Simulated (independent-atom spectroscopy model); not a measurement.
YbMn₂Ge₂: photoelectron survey

Material: YbMn₂Ge₂, density 7.949 g/cm³ (from a cell in the Crystallography Open Database). Simulated survey. Each area is atoms × Dirac-Hartree-Slater cross section × dipole angular factor (unpolarised light) × TPP-2M mean free path, with flat transmission and tabulated elemental binding energies, so there are no chemical shifts. The TPP-2M gap parameter is set to 0, which shortens the paths if the solid is an insulator. Listed are full shells bound by more than 14 eV, with kinetic energy above 150 eV and area above 1 % of the strongest (a doublet is listed only if both partners pass the cuts on binding and kinetic energy, and then whole if its stronger partner passes 1 %); Auger lines and the 2s levels of N, O and F are left out, and shallow levels are bands in real solids.

Conditions: photon energy 1253.6 eV, 54.7° between source and analyser.

```csv
binding energy (eV),assignment,relative intensity
24.1,Yb 5p3/2,4.6
29.2,Ge 3d5/2,17.4
29.8,Ge 3d3/2,11.9
30.3,Yb 5p1/2,2.1
47.2,Mn 3p,25.2
52.0,Yb 5s,2.3
82.3,Mn 3s,10.6
120.8,Ge 3p3/2,38.7
124.9,Ge 3p1/2,20.0
180.1,Ge 3s,17.7
182.4,Yb 4d5/2,59.2
191.2,Yb 4d3/2,40.5
339.7,Yb 4p3/2,28.3
388.7,Yb 4p1/2,11.2
480.5,Yb 4s,9.2
638.7,Mn 2p3/2,100.0
649.9,Mn 2p1/2,50.9
769.1,Mn 2s,34.3
```

Q: How do the shares of the listed intensity compare with the atomic fractions?

A: Mn: 45.7 % of the intensity, 40.0 % of the atoms; Yb: 32.5 % of the intensity, 20.0 % of the atoms; Ge: 21.8 % of the intensity, 40.0 % of the atoms. Subshell cross sections and mean free paths differ from peak to peak.
